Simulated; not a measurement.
BeS:
Space group P6₃mc (No. 186); a = b = 3.412 Å, c = 5.624 Å, α = β = 90.00°, γ = 120.00°

```
atom  site  symmetry       x       y       z
----  ----  --------  ------  ------  ------
Be      2b       3m.  0.6667  0.3333  0.4995
S       2b       3m.  0.6667  0.3333  0.1255
```

Relaxed with PBEsol. PBEsol in a plane-wave PAW code gives a gap of 3.44 eV.

### Question
What gap does HSE06 give on the same cell (PAW)?

### Answer
4.58 eV, 1.14 eV more. The hybrid was solved on a coarser mesh and at special points; its gap is the smallest among all of these.

| k | v1 PBEsol | c1 PBEsol | v1 HSE06 | c1 HSE06 |
|---|---|---|---|---|
| Γ | 0.00 | 5.05 | 0.00 | 6.29 |
| A | -0.64 | 5.35 | [?] | [?] |
| K | -3.04 | 3.44 | -3.26 | 4.58 |
| H | -1.65 | 5.32 | [?] | [?] |
| M | -1.14 | 3.87 | [?] | [?] |
| L | -2.05 | 3.96 | [?] | [?] |

### Question
Top valence (v1) and lowest conduction level (c1) in eV from each method's valence maximum (which need not be a listed point): supply the withheld HSE06 values.

### Answer

- L, v1 HSE06: -2.20
- L, c1 HSE06: 5.14
- M, v1 HSE06: -1.23
- M, c1 HSE06: 5.03
- H, v1 HSE06: -1.78
- H, c1 HSE06: 6.56
- A, v1 HSE06: -0.69
- A, c1 HSE06: 6.62

Cost on shared cores: the PBEsol run (SCF on a 9×9×5 mesh, then bands and DOS) roughly 15 core-seconds, the HSE06 run (SCF on 7×7×4, then a few points) roughly 90 core-seconds; the tasks are unlike.

Space group P6_3mc (wurtzite). The start of the workflow was typed in or built on a structure type; neither database checked (COD, Materials Project) lists it. COD files the formula under space group No. 216, so this cell is another polymorph or a model. Its standing as an ambient phase is unchecked. The cell was relaxed with PBEsol under the symmetry of its start; phonons on a q-mesh show no instability.

Potentials: the earlier of the program's two PAW sets. The files were generated under PBE; for other functionals the program regenerates the frozen cores, and for LDA and PBEsol the local potential too.
